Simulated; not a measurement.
Nb$_{2}$NS$_{2}$:
```yaml
crystal:
  lattice:
    - [3.30629, 0.00000, 0.00000]
    - [-1.65314, 2.86333, 0.00000]
    - [0.00000, 0.00000, 37.00000]
  atoms:
    - { symbol: S, position: [0.33333, 0.66667, 0.42584] }
    - { symbol: Nb, position: [0.66667, 0.33333, 0.46919] }
    - { symbol: N, position: [0.00000, 0.00000, 0.50000] }
    - { symbol: Nb, position: [0.33333, 0.66667, 0.53081] }
    - { symbol: S, position: [0.66667, 0.33333, 0.57416] }
```
The layer is periodic in x and y and isolated along z.

Relaxed with PBE.

### Question
All from PBE (plane waves, PAW), unless another level is named. Give the dynamical stability at Γ.

### Answer
no clearly imaginary mode.

### Question
Next, the highest zone-centre frequency?

### Answer
66.3 meV.

Space group P-3m1 (M2XT2 MXene (fcc sites)-type). The layer was typed in or built on a layer type; whether it exists free-standing was not checked. The PBE relaxation kept the symmetry of its start. The workflow began spin-polarised and lost its moments.

Potentials: the later of the program's two PAW sets.
